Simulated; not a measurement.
A starting guess for GaIr:

```
CELL_PARAMETERS angstrom
      2.68472     0.00000     0.00000
      0.00000     2.68472     0.00000
      0.00000     0.00000     3.51891
ATOMIC_POSITIONS crystal
  Ga 0.50000 0.50000 0.50000
  Ir 0.00000 0.00000 0.00000
```

### Question
What pressure does DFT-PBE with PAW potentials find here?

### Answer
38.5 GPa.

### Question
Cell and atoms are relaxed under the start's symmetry. What changes?

### Answer
The volume grows by 12.6 % and the energy changes by -266 meV/atom; space group P4/mmm. Structure at the end of this first relaxation, on a 12×12×9 k-mesh:
```
CELL_PARAMETERS angstrom
      3.00550     0.00000     0.00000
      0.00000     3.00550     0.00000
      0.00000     0.00000     3.16276
ATOMIC_POSITIONS crystal
  Ga 0.50000 0.50000 0.50000
  Ir 0.00000 0.00000 0.00000
```

A made-up cell: these elements were put on the sites of a structure type; the Crystallography Open Database files this formula in space group No. 221, but the cells were not matched. Its standing as an ambient phase is unchecked. The cell lies within 0.15 Å of space group Pm-3m (CsCl type), but almost no stress is left on it, so its tetragonal shape is a stationary point in this calculation. Symmetry was held in the PBE relaxation; its stability against distortions is not shown here. No spin polarisation was allowed. Spin–orbit coupling is left out wherever it is not named.

Potentials: the earlier of the program's two PAW sets.
